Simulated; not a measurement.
Here is the system:

ZnInGaO$_{4}$:
```
CELL_PARAMETERS angstrom
      1.65755     0.95699     8.58412
     -1.65755     0.95699     8.58412
      0.00000    -1.91397     8.58412
ATOMIC_POSITIONS crystal
  Zn 0.21869 0.21869 0.21869
  In 0.00295 0.00295 0.00295
  Ga 0.78713 0.78713 0.78713
  O  0.29511 0.29511 0.29511
  O  0.71124 0.71124 0.71124
  O  0.12117 0.12117 0.12117
  O  0.86372 0.86372 0.86372
```

This is the PBEsol-relaxed structure. Cartesian axes are those of the cell as given.

Problem. All from DFT-PBEsol with PAW potentials, unless another level is named. Estimate the Young's modulus.

Solution. 160 GPa.

Problem. And the elastic constants (relaxed ions, GPa)?

Solution. C11 = 251, C12 = 140, C13 = 125, C14 = -8.6, C33 = 258, C44 = 60.8.

Problem. What about the piezoelectric stress constants (proper, relaxed ions, C/m²)?

Solution. e15 = e24 = -0.22, e16 = e21 = 0.21, e22 = -0.21, e31 = e32 = -0.29, e33 = 0.66.

Problem. Next, the highest zone-centre frequency (without LO–TO term)?

Solution. 625 cm^-1.

Space group R3m. The cell was relaxed with PBEsol under the symmetry of its start. Signs of piezoelectric constants follow the polarity of the cell as given.

Potentials: the earlier of the program's two PAW sets. The files were generated under PBE; for other functionals the program regenerates the frozen cores, and for LDA and PBEsol the local potential too.
